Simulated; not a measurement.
## Al4Cu and its competing phases

All numbers below come from DFT PBE, scalar-relativistic, plane waves, PAW. Settings: cutoff 420 eV, Γ-centred meshes spaced at most about 0.3 Å⁻¹, and about 0.25 Å⁻¹ or finer for metals (2π included), Gaussian smearing. No spin polarisation.

The zero of energy is the elements' standard structures at the same level; no fitted shifts are applied.

These are static total energies at zero pressure.

The competitors are the elements and 6 reference phases of this chemical system (from databases or known types: Al2Cu, Al3Cu, Al3Cu2, Al4Cu9, AlCu, AlCu3), relaxed at the same level; other known phases may be missing.

The candidate was reached from: Hg4Pt type (Im-3m).

Space group Im-3m (No. 229). a = 5.682 Å, b = 5.682 Å, c = 5.682 Å, α = 90.00°, β = 90.00°, γ = 90.00°
| atom | site | symmetry | x | y | z |
| --- | --- | --- | --- | --- | --- |
| Al | 8c | .-3m | 0.2500 | 0.2500 | 0.2500 |
| Cu | 2a | m-3m | 0.0000 | 0.0000 | 0.0000 |

**Question.** Is it stable, and against what?

**Answer.** Not stable. Its formation energy is 0.141 eV/atom. The lowest competing mixture at this composition is this:

| phase | space group | source | share of atoms | ΔE_f (eV/atom) |
| --- | --- | --- | --- | --- |
| Al | - | element | 0.4000 | 0.000 |
| Al2Cu | Fm-3m (No. 225) | Materials Project | 0.6000 | -0.185 |

The mixture lies at -0.111 eV/atom, and the candidate lies 0.25 eV/atom above it. The candidate matches no cell in the subsets of the Crystallography Open Database and the Materials Project at hand. The margin is far too high for a likely synthesis.
